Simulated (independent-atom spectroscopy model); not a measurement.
Model calculation of the specular X-ray reflectivity by Parratt recursion with Névot-Croce roughness and Henke factors; no beam divergence or background; θ is the grazing angle of incidence, not 2θ. Photon energy 17479.3 eV (λ = 0.7093 Å).

Q: A film of AlN lies on SiO₂ (density 2.2 g/cm³, roughness 0.13 nm). What thickness, density and surface roughness give this curve?

(θ (°), log₁₀ R): (0.060, 0.00), (0.070, 0.00), (0.080, 0.00), (0.090, 0.00), (0.100, -0.01), (0.110, -0.04), (0.120, -0.74), (0.130, -0.98), (0.140, -1.26), (0.150, -1.26), (0.160, -1.83), (0.170, -1.62), (0.180, -1.75), (0.190, -2.20), (0.200, -2.01), (0.210, -2.04), (0.220, -2.45), (0.230, -2.40), (0.240, -2.29), (0.250, -2.57), (0.260, -2.79), (0.270, -2.57), (0.280, -2.64), (0.290, -3.00), (0.300, -2.93), (0.310, -2.79), (0.320, -3.00), (0.330, -3.27), (0.340, -3.06), (0.350, -3.03), (0.360, -3.34), (0.370, -3.42), (0.380, -3.20), (0.390, -3.29), (0.400, -3.61), (0.410, -3.52), (0.420, -3.37), (0.430, -3.54), (0.440, -3.82), (0.450, -3.62)

A: The curve was made with thickness 52.5 nm, density 2.81 g/cm³ and roughness 0.24 nm. In a fit the fringe spacing fixes the thickness, the fringe contrast, and the critical angle where the film's is the higher one, the density, and the decay at high angle the roughness. Three successive clear minima on this grid, from 0.37° to 0.44°, give λ/(2Δsin θ) ≈ 58 nm without a refraction correction.
